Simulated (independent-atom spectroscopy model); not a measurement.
**X-ray reflectivity of Nb₂O₅ / ZnO / Si**

Model calculation of the specular X-ray reflectivity by Parratt recursion with Névot-Croce roughness and Henke factors; no beam divergence or background; θ is the grazing angle of incidence, not 2θ. Photon energy 8047.8 eV; layers from the top.

```csv
layer,density (g/cm³),thickness (nm),roughness of its top (nm)
Nb₂O₅,4.53,15.2,0.3
ZnO,5.43,17.6,0.44
Si,2.33,substrate,0.83
```

(θ (°), log₁₀ R): (0.080, -0.01), (0.110, -0.01), (0.140, -0.02), (0.170, -0.03), (0.200, -0.03), (0.230, -0.04), (0.260, -0.06), (0.290, -0.11), (0.320, -0.49), (0.350, -0.90), (0.380, -0.92), (0.410, -1.86), (0.440, -1.34), (0.470, -1.49), (0.500, -2.55), (0.530, -2.21), (0.560, -1.89), (0.590, -2.21), (0.620, -2.76), (0.650, -2.29), (0.680, -2.19), (0.710, -2.54), (0.740, -3.41), (0.770, -2.92), (0.800, -2.71), (0.830, -2.96), (0.860, -3.39), (0.890, -3.02), (0.920, -2.84), (0.950, -3.00), (0.980, -3.52), (1.010, -3.65), (1.040, -3.35), (1.070, -3.41), (1.100, -3.78), (1.130, -3.76), (1.160, -3.45), (1.190, -3.41), (1.220, -3.64), (1.250, -3.98)

The reflectivity stays below one half from 0.32° on. Away from its ends the grid shows 7 minima deeper than 0.02 in log₁₀ R, and log₁₀ R is -4.0 at 1.25°.
